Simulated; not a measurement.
Here is the system:

GaSe (beta-GaS type, space group P6_3/mmc)

```
CELL_PARAMETERS angstrom
      3.75376     0.00000     0.00000
     -1.87688     3.25085     0.00000
      0.00000     0.00000    16.11711
ATOMIC_POSITIONS crystal
  Ga 0.33333 0.66667 0.17457
  Ga 0.66667 0.33333 0.67457
  Ga 0.66667 0.33333 0.82543
  Ga 0.33333 0.66667 0.32543
  Se 0.33333 0.66667 0.60271
  Se 0.66667 0.33333 0.10271
  Se 0.66667 0.33333 0.39729
  Se 0.33333 0.66667 0.89729
```

This relaxed cell (volume V₀) is scaled evenly in all directions, its shape held. The atoms relax within the cell's symmetry.

All values below come from r2SCAN+rVV10 (plane waves to 500 eV, PAW, scalar-relativistic). k mesh 11×11×3 (Γ-centred), Fermi-Dirac smearing 0.05 eV. E stands for the smeared free energy. Compression counts positive. With the shape held, the modulus is that of even scaling; a crystal free to change shape is softer. GaSe was relaxed with its symmetry unable to fall. ΔE is measured from the relaxed starting cell.

The scan covers V/V₀ from 0.900 to 1.100 in 9 points.

**Question.** What is the fitted pressure derivative B₀′?

**Answer.** 5.1.

**Question.** What bulk modulus at fixed cell shape B₀ follows from a third-order Birch-Murnaghan fit?

**Answer.** 37.2 GPa.

(A scan under strain: stresses follow from slopes of the energy per volume, elastic moduli from its curvatures.)
